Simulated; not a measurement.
**Calculated K-39 nuclear quadrupole resonance for KRbCO₃**

Cell: an entry of the Crystallography Open Database (COD), relaxed with PBE at fixed cell and then changed (all 4 Rb of one site replaced by K, ions relaxed).

Space group P2_1/c (No. 14); a = 5.8745, b = 10.1290, c = 7.3073 Å, β = 97.29°.

```
site  Wyckoff  site symmetry       x       y       z
  Rb       4e              1  0.2566  0.7781  0.5260
   K       4e              1  0.2400  0.4187  0.6794
   C       4e              1  0.2553  0.4160  0.2653
 O13       4e              1  0.0776  0.3428  0.2847
 O17       4e              1  0.2592  0.5384  0.3216
 O21       4e              1  0.4286  0.3673  0.1943
```

One atom of each set is listed.

All values are calculated (DFT, PBE, plane waves and PAW, scalar-relativistic, 420 eV cutoff, Γ-centred 4×2×3 k-points, Fermi–Dirac smearing 0.02 eV), not measured.

K-39: I = 3/2, Q = 60.30 mb (year-2017 value). Static lattice, zero field.

Q: At which frequencies do the K-39 NQR lines lie?

A: For I = 3/2 there is one line, ν = (|C_Q|/2)(1 + η²/3)^½.

| site | atoms | V_zz (10²¹ V/m²) | C_Q (MHz) | η | line frequencies (MHz) |
| --- | --- | --- | --- | --- | --- |
| K | 4 | 1.96 | 2.86 | 0.63 | 1.53 |

Q: And for ⁴¹K (I = 3/2, Q = 73.40 mb) on K?

A: C_Q scales with Q to 3.49 MHz, with lines at 1.86 MHz.

Time and hardware: the run behind this (24 atoms in its input) took 1.7 min of wall time on 4 threads of Arm Neoverse V1. Command: `dft run input.yaml --threads 4 --pin off --max-ram 8192MiB --backend cpu --events-out ev --progress --plain --runs-dir out`. The host was shared with other jobs. The program was a development build.
